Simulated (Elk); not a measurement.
**Bands of FeCu**

```
Fe Cu
1.0
     1.43827   -1.98793    0.00000
     1.43827    1.98793    0.00000
     0.00000    0.00000    4.13814
Fe Cu
1 1
Direct
  0.00000 0.00000 0.00000
  0.50000 0.50000 0.50000
```

Atoms are numbered in the order listed.

Structure from Materials Project entry mp-1224945 (possibly hypothetical), not relaxed further.

Runs of this kind can end on a higher state of the open shell or of the magnetic order, so this needn't be the ground state of the method.

These are results of DFT, PBE, all-electron APW+lo, Dirac cores, scalar-relativistic bands (Elk 11.2.3 with local patches), not measurements.

Settings: a Γ-centred 12×12×7 k mesh, Fermi–Dirac smearing of 0.0544 eV, R·Kmax = 8 on the mean sphere radius, lmax = 10, spin-polarised from start moments Fe1 up, ending with a cell moment of 2.60 μB; no run of a second program bears this one out, and levels, gaps and moments can depend on Elk's basis and start.

Points in fractions of the reciprocal vectors of this cell: Γ (0, 0, 0), Y (-0.5, 0.5, 0), C0 (-0.381, 0.619, 0), Σ0 (0.381, 0.381, 0), Z (0, 0, 0.5), A0 (0.381, 0.381, 0.5), E0 (-0.381, 0.619, 0.5), T (-0.5, 0.5, 0.5). The path joins them by straight lines in the order Γ–Y–C0–Σ0–Γ–Z–A0–E0–T; legs that retrace an earlier one aren't tabulated. Energies are in eV from the Fermi level.

Metal or insulator at this level of theory?

No gap opens: metallic or semimetallic.

Tabulate bands 13 to 18 of the spin-down channel, counted from the lowest band of the run, along the path.


| k (1/Å) | point | band 13 | band 14 | band 15 | band 16 | band 17 | band 18 |
| --- | --- | --- | --- | --- | --- | --- | --- |
| 0.00 | Γ | -2.13 | -1.43 | -1.12 | -0.57 | 1.48 | 1.53 |
| 0.26 |  | -2.45 | -1.33 | -0.93 | -0.41 | 1.31 | 1.43 |
| 0.53 |  | -2.77 | -0.98 | -0.42 | -0.22 | 0.76 | 1.31 |
| 0.79 |  | -2.74 | -0.43 | -0.10 | 0.20 | 0.36 | 1.14 |
| 1.05 |  | -2.14 | -0.49 | -0.01 | 0.55 | 0.99 | 1.27 |
| 1.32 |  | -1.41 | -0.60 | 0.06 | 0.88 | 1.04 | 2.09 |
| 1.58 | Y | -0.98 | 0.05 | 0.08 | 0.85 | 0.95 | 2.45 |
| 1.84 |  | -0.93 | 0.12 | 0.26 | 0.62 | 0.90 | 2.65 |
| 2.10 | C0 | -0.82 | 0.10 | 0.11 | 0.23 | 0.68 | 3.64 |
| 2.38 |  | -0.95 | -0.47 | -0.26 | 0.23 | 0.57 | 3.10 |
| 2.66 |  | -1.76 | -1.09 | -0.54 | 0.05 | 1.02 | 2.41 |
| 2.94 |  | -2.07 | -1.68 | -1.28 | 0.50 | 1.35 | 1.93 |
| 3.22 |  | -2.07 | -1.68 | -1.28 | 0.50 | 1.35 | 1.93 |
| 3.49 |  | -1.76 | -1.09 | -0.54 | 0.05 | 1.02 | 2.41 |
| 3.77 |  | -0.95 | -0.47 | -0.26 | 0.23 | 0.57 | 3.10 |
| 4.05 | Σ0 | -0.82 | 0.10 | 0.11 | 0.23 | 0.68 | 3.64 |
| 4.33 |  | -0.95 | -0.47 | -0.39 | 0.14 | 0.44 | 2.45 |
| 4.61 |  | -1.63 | -0.89 | -0.82 | -0.29 | 0.73 | 2.03 |
| 4.88 |  | -1.99 | -1.07 | -1.07 | -0.71 | 1.08 | 1.93 |
| 5.16 |  | -2.18 | -1.14 | -1.11 | -1.03 | 1.41 | 1.76 |
| 5.44 |  | -2.18 | -1.35 | -1.13 | -0.79 | 1.59 | 1.65 |
| 5.72 | Γ | -2.13 | -1.43 | -1.12 | -0.57 | 1.48 | 1.53 |
| 5.97 |  | -2.12 | -2.05 | -1.14 | -0.70 | 1.39 | 1.51 |
| 6.22 |  | -2.29 | -2.13 | -1.18 | -0.86 | 1.19 | 1.48 |
| 6.47 | Z | -2.27 | -2.13 | -1.20 | -0.94 | 1.09 | 1.47 |
| 6.75 |  | -2.24 | -2.23 | -1.15 | -0.60 | 1.14 | 1.54 |
| 7.03 |  | -2.50 | -2.13 | -1.03 | 0.05 | 1.28 | 1.38 |
| 7.31 |  | -2.41 | -1.97 | -0.82 | 0.69 | 0.98 | 1.53 |
| 7.58 |  | -1.72 | -1.60 | -0.47 | 0.46 | 1.03 | 2.13 |
| 7.86 |  | -1.55 | -0.93 | -0.12 | 0.09 | 1.06 | 3.53 |
| 8.14 | A0 | -1.97 | -0.69 | -0.40 | 0.91 | 0.94 | 5.68 |
| 8.42 |  | -1.60 | -0.57 | -0.30 | 0.13 | 1.11 | 3.67 |
| 8.70 |  | -1.37 | -0.59 | -0.34 | -0.06 | 1.21 | 2.14 |
| 8.97 |  | -1.48 | -0.59 | -0.38 | -0.04 | 1.24 | 1.54 |
| 9.25 |  | -1.48 | -0.59 | -0.38 | -0.04 | 1.24 | 1.54 |
| 9.53 |  | -1.37 | -0.59 | -0.34 | -0.06 | 1.21 | 2.14 |
| 9.81 |  | -1.60 | -0.57 | -0.30 | 0.13 | 1.11 | 3.67 |
| 10.09 | E0 | -1.97 | -0.69 | -0.40 | 0.91 | 0.94 | 5.68 |
| 10.35 |  | -2.41 | -1.18 | -0.13 | 0.75 | 1.83 | 5.03 |
| 10.61 | T | -2.15 | -1.46 | -0.05 | 0.66 | 2.44 | 4.56 |

Time and hardware: the Elk run behind this (2 atoms in its input) took 12 min on one thread (processor not recorded).
